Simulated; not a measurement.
The relaxed structure here is a generated cell of WSe2: the first start was made by placing the elements on the sites of a structure type, and the end was not matched to a known phase here, so it may be hypothetical. Known forms of WSe2 include space group No. 194.

A relaxed structure of WSe₂. These are r2SCAN (plane waves to 500 eV, PAW, scalar-relativistic) values and carry that method's errors.

```xyz
6
Lattice="-2.5089 2.5089 4.8497 2.5089 -2.5089 4.8497 2.5089 2.5089 -4.8497" Properties=species:S:1:pos:R:3 pbc="T T T"
Se     0.0000     0.0000     2.5635
Se     2.5089     0.0000     4.7111
Se     0.0000     0.0000     7.1359
Se     2.5089     0.0000     0.1387
W      0.0000     2.5089     2.4249
W      0.0000     0.0000     0.0000
```

Question: Determine the symmetry and give the standard cell with its independent sites.

Answer: Space group I4₁/amd, origin choice 1 (No. 141); a = 5.0179 Å, b = 5.0179 Å, c = 9.6995 Å, α = 90.00°, β = 90.00°, γ = 90.00°

```csv
atom,site,symmetry,x,y,z
Se,8e,2mm.,0.0000,0.0000,0.2643
W,4a,-4m2,0.0000,0.0000,0.0000
```

This is the anatase type.

Question: Give the shortest distances between elements (the closest pairs, up to four, under 3.6 Å).

Answer: Se–W 2.51 Å; Se–Se 3.30 Å; W–W 3.49 Å.

* **Volume per atom**: 20.35 Å³
* **Band gap**: zero (metallic)
* **Density of states at the Fermi level**: about 0.61 states/eV/atom (0.05 eV Fermi–Dirac broadening, 13×13×13 k-mesh)

No spin polarisation in the result.

The run could not lose the symmetry of its start: the end is stationary, and may be a saddle point rather than a minimum.
